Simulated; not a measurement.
MgTe:
```xyz
2
Lattice="0.0000 3.2326 3.2326 3.2326 0.0000 3.2326 3.2326 3.2326 0.0000" Properties=species:S:1:pos:R:3 pbc="T T T"
Te     4.8488     4.8488     4.8488
Mg     0.0000     0.0000     0.0000
```

Cartesian axes are those of the cell as given.

Question: Give the proper piezoelectric stress tensor with relaxed ions from r²SCAN (plane waves, PAW).

Answer: In C/m², rows x, y, z, Voigt columns; mesh uncertainty up to 0.00.
```
 0.00   0.00   0.00  -0.12   0.00   0.00
 0.00   0.00   0.00   0.00  -0.12   0.00
 0.00   0.00   0.00   0.00   0.00  -0.12
```

The elastic tensor of the same run (GPa):

```
48.4  32.0  32.0   0.0   0.0   0.0
32.0  48.4  32.0   0.0   0.0   0.0
32.0  32.0  48.4   0.0   0.0   0.0
 0.0   0.0   0.0  19.2   0.0   0.0
 0.0   0.0   0.0   0.0  19.2   0.0
 0.0   0.0   0.0   0.0   0.0  19.2
```

Question: Convert to strain constants d = e·S.

Answer: In pC/N:
```
 0.0   0.0   0.0  -6.3   0.0   0.0
 0.0   0.0   0.0   0.0  -6.3   0.0
 0.0   0.0   0.0   0.0   0.0  -6.3
```

Space group F-43m (zinc blende). The cell was relaxed with r²SCAN under the symmetry of its start. Spin–orbit coupling is left out wherever it is not named.

Potentials: the later of the program's two PAW sets.
